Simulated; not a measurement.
HfTc (CsCl type, Pm-3m) under volume change, plane-wave PAW PBE, scaled uniformly.

| V (Å³/atom) | E − E(relaxed) (meV/atom) | P (GPa) |
|---|---|---|
| 15.863 | 96.2 | 21.29 |
| 16.386 | 40.4 | 13.06 |
| 16.909 | 9.6 | 6.03 |
| 17.432 | 0.0 | 0.00 |
| 17.955 | 8.7 | -5.19 |
| 18.478 | 33.1 | -9.67 |
| 19.001 | 71.1 | -13.50 |

Q: What does a third-order Birch–Murnaghan fit give for V₀, B₀ and B′?

A: V₀ = 17.43 Å³/atom, B₀ = 186 GPa, B′ = 4.1.

The workflow started from an entry of the Crystallography Open Database (COD). Whether it is the stable phase at ambient conditions was not checked. The PBE relaxation kept the symmetry of its start; whether a distortion lowers the energy is not shown. No spin polarisation was allowed. Scalar-relativistic: spin–orbit coupling is off unless named, which matters more the heavier the elements.

Potentials: the later of the program's two PAW sets.
